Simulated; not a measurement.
TiSiO in space group P4/nmm (No. 129; Ti on 2c, Si on 2a, O on 2c) under volume change, PBEsol (plane waves, PAW), shape and atoms relaxed at each volume.

```
V (Å³/atom)  E − E(relaxed) (meV/atom)  P (GPa)
-----------  -------------------------  -------
10.448                            61.0    20.61
10.792                            25.5    12.58
11.137                             6.0     5.77
11.481                             0.0     0.00
11.826                             5.4    -4.87
12.170                            20.4    -8.96
12.515                            43.4   -12.36
```

What does a third-order Birch–Murnaghan fit give for V₀, B₀ and B′?

V₀ = 11.48 Å³/atom, B₀ = 176 GPa, B′ = 4.6.

The start of the workflow was typed in or built on a structure type; neither database checked (COD, Materials Project) lists it. Whether it is the stable phase at ambient conditions was not checked. The cell was relaxed with PBEsol under the symmetry of its start; whether a distortion lowers the energy is not shown. The workflow began spin-polarised and lost its moments.

Potentials: the earlier of the program's two PAW sets. The files were generated under PBE; for other functionals the program regenerates the frozen cores, and for LDA and PBEsol the local potential too.
